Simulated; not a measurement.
MoPt2:
```
CELL_PARAMETERS angstrom
     -1.38921     1.98737     4.18041
      1.38921    -1.98737     4.18041
      1.38921     1.98737    -4.18041
ATOMIC_POSITIONS crystal
  Mo 0.00000 0.00000 0.00000
  Pt 0.66318 0.66318 0.00000
  Pt 0.33682 0.33682 0.00000
```

Relaxed with PBE. Special points in fractions of this cell's reciprocal vectors: Γ (0.000, 0.000, 0.000); X (0.500, 0.500, -0.500); F2 (0.278, 0.722, -0.278); Σ0 (-0.278, 0.278, 0.278); Y0 (0.307, -0.307, 0.307); U0 (0.693, 0.307, -0.307); R (0.000, 0.500, 0.000); W (0.250, 0.250, 0.250); S (0.500, 0.000, 0.000); T (0.000, 0.000, 0.500).

Task: List the band energies nearest the Fermi level at these points for PBE in a plane-wave PAW code.

Result: In eV from the Fermi level; about four levels below and three above (degenerate sets whole), none deeper than 8.9 eV; points with the same levels are listed once.

```tsv
k	below	above
Γ	-2.01 -2.01 -1.13 -0.79	0.96 1.89 4.13
X	-2.05 -1.96 -1.68 -0.81	1.48 1.55 1.74
F2	-2.21 -1.73 -1.44 -0.51	0.35 0.48 0.83
Y0	-1.66 -1.50 -1.49 -0.96	0.56 0.93 1.48
R	-4.66 -3.42 -1.89 -1.48	0.07 0.54 0.60
W	-2.82 -2.37 -1.47 -1.36	0.12 0.83 2.78
S	-2.03 -1.42 -0.94 -0.19	0.80 1.28 1.69
T	-2.46 -0.50 -0.47 -0.18	0.52 1.00 2.66
```

Space group Immm. The first step of the workflow began from a Materials Project structure, measured or hypothetical; the Crystallography Open Database files this formula in space group No. 71, but the cells were not matched. Whether it is the stable phase at ambient conditions was not checked. The cell was relaxed with PBE under the symmetry of its start; of distortions, only those at the zone centre were tested. No spin polarisation was allowed. Scalar-relativistic: spin–orbit coupling is off unless named, which matters more the heavier the elements.

Potentials: the later of the program's two PAW sets.
